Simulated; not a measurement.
**MgNb4VO12, one structure, two calculations**

Cell: a computed structure from the Materials Project (it need not be an observed phase), atoms as given.

```yaml
crystal:
  lattice:
    - [5.28174, 0.00000, 0.00000]
    - [-0.00877, 5.65412, 0.00000]
    - [-0.10326, -0.59091, 7.74662]
  atoms:
    - { symbol: Mg, position: [0.49963, 0.86972, 0.29525] }
    - { symbol: Nb, position: [0.00308, 0.00197, 0.02018] }
    - { symbol: Nb, position: [0.50112, 0.45120, 0.49498] }
    - { symbol: Nb, position: [0.00809, 0.99007, 0.51713] }
    - { symbol: Nb, position: [0.50467, 0.48279, 0.99047] }
    - { symbol: V, position: [0.00081, 0.59716, 0.70753] }
    - { symbol: O, position: [0.28701, 0.76015, 0.56034] }
    - { symbol: O, position: [0.13072, 0.96608, 0.27590] }
    - { symbol: O, position: [0.30154, 0.17638, 0.98510] }
    - { symbol: O, position: [0.17492, 0.29218, 0.58284] }
    - { symbol: O, position: [0.79329, 0.25783, 0.06752] }
    - { symbol: O, position: [0.40977, 0.49722, 0.26725] }
    - { symbol: O, position: [0.63817, 0.46154, 0.76083] }
    - { symbol: O, position: [0.19812, 0.65344, 0.94354] }
    - { symbol: O, position: [0.78440, 0.67396, 0.47827] }
    - { symbol: O, position: [0.69308, 0.76799, 0.08224] }
    - { symbol: O, position: [0.91315, 0.95750, 0.76831] }
    - { symbol: O, position: [0.67031, 0.13941, 0.44361] }
```

Sites (sets of like atoms) are named by element and the number of their first atom in this list.

First run. The numbers come from a DFT calculation (PBE, plane waves and PAW, scalar-relativistic, collinear spin, 420 eV cutoff, Γ-centred 5×4×3 k-points, Fermi–Dirac smearing 0.02 eV). Start moments as typed (μB): 3 on each V, none on the rest.

| site | atom | V_zz (10²¹ V/m²) | η | m (μB) |
| --- | --- | --- | --- | --- |
| Mg | 1 | 2.07 | 0.42 | 0.00 |
| Nb2 | 2 | 2.88 | 0.96 | 0.02 |
| Nb3 | 3 | -6.12 | 0.16 | 0.05 |
| Nb4 | 4 | -5.06 | 0.91 | 0.10 |
| Nb5 | 5 | 5.96 | 0.31 | 0.05 |
| V | 6 | 2.13 | 0.42 | 1.86 |
| O7 | 7 | -3.99 | 0.15 | 0.02 |
| O10 | 10 | -2.87 | 0.17 | 0.00 |
| O12 | 12 | 1.78 | 0.93 | 0.01 |
| O13 | 13 | -2.23 | 0.27 | 0.00 |
| O14 | 14 | -3.11 | 0.55 | 0.00 |
| O15 | 15 | -3.63 | 0.24 | 0.00 |
| O17 | 17 | -2.84 | 0.23 | 0.01 |
| O18 | 18 | 2.56 | 0.96 | 0.01 |

Second run. The same atoms and settings, except that the mesh is 6×6×5 and the Fermi–Dirac smearing is 0.05 eV.

Problem. Given the first result, estimate the second.

Solution. 

| site | atom | V_zz | η | change of V_zz | m (μB) |
| --- | --- | --- | --- | --- | --- |
| Mg | 1 | 2.07 | 0.42 | 0.00 | 0.00 |
| Nb2 | 2 | 2.85 | 0.99 | -0.03 | 0.02 |
| Nb3 | 3 | -6.10 | 0.15 | +0.02 | 0.04 |
| Nb4 | 4 | -5.01 | 0.89 | +0.05 | 0.09 |
| Nb5 | 5 | 5.94 | 0.32 | -0.02 | 0.05 |
| V | 6 | 1.95 | 0.44 | -0.18 | 1.85 |
| O7 | 7 | -3.98 | 0.15 | +0.01 | 0.01 |
| O10 | 10 | -2.87 | 0.16 | 0.00 | 0.01 |
| O12 | 12 | 1.78 | 0.92 | 0.00 | 0.01 |
| O13 | 13 | -2.25 | 0.29 | -0.02 | 0.00 |
| O14 | 14 | -3.11 | 0.56 | 0.00 | 0.00 |
| O15 | 15 | -3.65 | 0.23 | -0.02 | 0.00 |
| O17 | 17 | -2.85 | 0.23 | -0.01 | 0.01 |
| O18 | 18 | 2.53 | 0.98 | -0.03 | 0.01 |

The largest change of V_zz is on V, from 2.13 to 1.95. In per cent, |V_zz| changes by 0 on Mg, -1 to 0 on Nb, -8 on V, -1 to +1 on O (all sites that start above 2). The table leaves out 4 of the 18 sites, with |V_zz| up to 3.04; their tensors move by 0.02 at most along any direction. The statements above cover all sites.

At this cell the PBE pressure is -5 GPa, so with PBE the cell would shrink if it were relaxed. The entry's cell may itself be off. The largest force is 0.5 eV/Å, so the atoms aren't at the calculated equilibrium and relaxing them would move these values. Without spin–orbit coupling (the program notes it for Nb) the gradients can shift by some per cent, and by up to a factor of two, as the program warns. Semilocal functionals can leave a metal where correlation in the d or f shell opens a gap in the real compound, and that would change the values at and beside Nb and V. All moments are parallel here, as the start or the cell imposes; many such compounds order antiparallel, where fields and spin densities carried over to other atoms largely cancel. The magnetic order is the one that the run reached from its start moments, not necessarily the measured one.

Of two timed runs behind this (inputs of 18 atoms), the shorter took 2.4 min of wall time and the longer 6.7 min, on 2 threads of Intel Xeon Platinum 8259CL (Skylake/Cascade Lake). Launch command: `dft run input.yaml --threads 2 --pin off --max-ram 5120MiB --backend cpu --events-out ev --progress --plain --runs-dir out`. The hosts were shared, and the program was a development build.
